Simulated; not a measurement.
Crystals of one structure type (CsCl type) and one family of elements, relaxed and computed with DFT-LDA with PAW potentials.

```
crystal  V (Å³/atom)  K_Hill (GPa)
-------  -----------  ------------
ScCu           15.88             ?
ScAu           18.32           127
ScAg           18.61           102
LaAg           25.46          64.4
```

**Question.** Fit a straight line to ln K against ln V and predict the withheld value.

**Answer.** Least squares on the 3 shown rows: ln K = -1.79 × ln V + (9.956), with a scatter of 8 %. For ScCu this gives 149. The run itself gave 108, well below the line. The scatter of three fitted rows understates the uncertainty here, since ScCu lies outside their range of volumes. ScAu and ScAg also differ clearly in K at nearly equal volume, so volume alone does not set K.

Standing as an ambient phase not checked: ScCu, CsCl type; ScAu, CsCl type; ScAg, CsCl type; LaAg, CsCl type. All cells were relaxed under the symmetry of their starts (and spin orders); stability against distortions was not tested throughout. Rows with no word on spin ran without spin polarisation. Scalar-relativistic: spin–orbit coupling is off unless named, which matters more the heavier the elements.

Potentials: the later of the program's two PAW sets.
